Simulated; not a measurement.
```
CELL_PARAMETERS angstrom
      2.93969     0.00000     0.00000
      0.00000     2.93969     0.00000
      0.00000     0.00000     2.93969
ATOMIC_POSITIONS crystal
  B  0.00000 0.00000 0.00000
  As 0.50000 0.50000 0.50000
```

Task: Compute the reciprocal basis b1, b2, b3 (a_i·b_j = 2π δ_ij).

Result: rows in 1/Å:
```
2.1374  0.0000  0.0000
0.0000  2.1374  0.0000
0.0000  0.0000  2.1374
```

Zone volume 9.764 Å⁻³.

Task: Reduce the Γ-centred 11×11×11 Monkhorst–Pack mesh by symmetry and time reversal: how many points are left?

Result: 56 of 1331.

Task: Which high-symmetry points and path would a band plot use?

Result: Several could match; the one computed here: the path of Hinuma et al. (seekpath, lattice type cP2): Γ–X, X–M, M–Γ, Γ–R, R–X, R–M.

```json
[
 {"point": "Γ", "k1": "0.0000", "k2": "0.0000", "k3": "0.0000"},
 {"point": "X", "k1": "0.0000", "k2": "0.5000", "k3": "0.0000"},
 {"point": "M", "k1": "0.5000", "k2": "0.5000", "k3": "0.0000"},
 {"point": "R", "k1": "0.5000", "k2": "0.5000", "k3": "0.5000"}
]
```

Cell and atoms are relaxed ones (PBE, not spin-polarised, no dispersion term). This is a model phase: the elements were set into a structure type, and it need not exist. Worked out with spglib and pymatgen to 0.01 Å.
